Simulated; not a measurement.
Relaxed SiO2 (space group Fd-3m):

```xyz
6
Lattice="0.0000 3.7149 3.7149 3.7149 0.0000 3.7149 3.7149 3.7149 0.0000" Properties=species:S:1:pos:R:3 pbc="T T T"
Si     5.5724     5.5724     5.5724
Si     3.7149     3.7149     3.7149
O      2.7862     2.7862     4.6436
O      2.7862     4.6436     2.7862
O      4.6436     4.6436     4.6436
O      4.6436     2.7862     2.7862
```

In this cell atom 3 (O, nearest neighbour Si at 1.609 Å; its periodic images, 5.3 Å or more away, move with it) is moved by s along Cartesian z, unit vector (0.000, 0.000, 1.000); all other atoms and the cell stay fixed.

These are PBEsol (plane waves to 420 eV, PAW, scalar-relativistic) values and carry that method's errors. k mesh 6×6×6 (Γ-centred), Fermi-Dirac smearing 0.05 eV. F∥ is the force on the atom along that direction. SiO2 was relaxed with its symmetry unable to fall. This is a high-temperature form of SiO2.

| s (Å) | F∥ (eV/Å) |
|---|---|
| -0.320 | 7.130 |
| -0.256 | 5.847 |
| -0.192 | 4.461 |
| -0.128 | 3.006 |
| -0.064 | 1.512 |
| 0.000 | 0.000 |
| 0.064 | -1.512 |
| 0.128 | -3.006 |
| 0.192 | -4.461 |
| 0.256 | -5.847 |
| 0.320 | -7.130 |

### Question
What is the force constant k = d²E/ds² of this move at s = 0?

### Answer
23.7 eV/Å². The forces along the line at the two nearest points give (1.512 − (-1.512)) / (2·0.064) = 23.62 eV/Å²; the next pair corrects for the finite step.

(A displaced cell: forces are minus the slopes of the energy, force constants its curvatures, and phonons follow from these.)
